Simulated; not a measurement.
Total density of states per atom from r²SCAN in a plane-wave PAW code, in 0.25 eV bins, energy from the Fermi level:

(E (eV), states/eV/atom): (-7.85, 0.14); (-7.60, 0.19); (-7.35, 0.26); (-7.10, 0.36); (-6.85, 0.58); (-6.60, 1.14); (-6.35, 0.62); (-6.10, 0.27); (-5.85, 0.14); (-5.60, 0.08); (-5.35, 0.04); (-5.10, 0.02); (-4.85, 0.00); (-4.60, 0.00); (-4.35, 0.00); (-4.10, 0.00); (-3.85, 0.00); (-3.60, 0.00); (-3.35, 0.03); (-3.10, 0.06); (-2.85, 0.12); (-2.60, 0.18); (-2.35, 0.27); (-2.10, 0.49); (-1.85, 0.83); (-1.60, 0.95); (-1.35, 0.91); (-1.10, 0.90); (-0.85, 5.76); (-0.60, 1.02); (-0.35, 0.79); (-0.10, 2.17); (0.15, 1.02); (0.40, 0.41); (0.65, 0.71); (0.90, 1.18); (1.15, 0.93); (1.40, 1.17); (1.65, 1.83); (1.90, 5.35); (2.15, 1.88); (2.40, 0.56); (2.65, 0.72); (2.90, 3.03); (3.15, 4.16); (3.40, 1.99); (3.65, 2.02); (3.90, 2.76)

Which of these materials gives this?
A) TbCd, CsCl type
B) AlRu, CsCl type
C) NdTl, CsCl type
D) NbP, CsCl type

C, NdTl, CsCl type. Within 0.5 eV of the Fermi level: Nd 4f 45 %, Nd 5d 31 %, Tl 6p 20 %. Projections are on Löwdin-orthogonalised atomic valence shells; empty p or d shells of many metals are not among them.

Space group Pm-3m (CsCl type). The workflow started from a Materials Project entry (that database holds measured and hypothetical structures alike); the Crystallography Open Database files this formula in space group No. 221, but the cells were not matched. Its standing as an ambient phase is unchecked. Symmetry was held in the r²SCAN relaxation; whether a distortion lowers the energy is not shown. The final state is ferromagnetic, the only order run, not a proven ground state. The cell computed holds one magnetic atom, so no antiferromagnetic order was within reach. The 4f shell is in the valence, and the state reached may lie above the lowest one. Other orbital occupations within this spin state were not tried. No Hubbard U is applied. Spin–orbit coupling is left out wherever it is not named.

Potentials: the later of the program's two PAW sets.
